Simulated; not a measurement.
ReB₂ in space group P6_3/mmc (No. 194; Re on 2c, B on 4f) is relaxed with PBEsol in a plane-wave PAW code. What lattice parameters of the conventional cell result?

a = 2.890 Å, c = 7.456 Å.

Give the free coordinates with the occupied sites.

In one choice of origin and axes:

| atom | site | symmetry | x | y | z |
|---|---|---|---|---|---|
| Re | 2c | -6m2 | 0.3333 | 0.6667 | 0.2500 |
| B | 4f | 3m. | 0.6667 | 0.3333 | 0.0481 |

Is it a metal or does it have a gap at this level?

No gap at this level.

The workflow started from a Materials Project entry (that database holds measured and hypothetical structures alike); the Crystallography Open Database files this formula in space group No. 194, but the cells were not matched. Its standing as an ambient phase is unchecked. The cell was relaxed with PBEsol under the symmetry of its start; of distortions, only those at the zone centre were tested. The run is not spin-polarised. Scalar-relativistic: spin–orbit coupling is off unless named, which matters more the heavier the elements.

Potentials: the later of the program's two PAW sets.
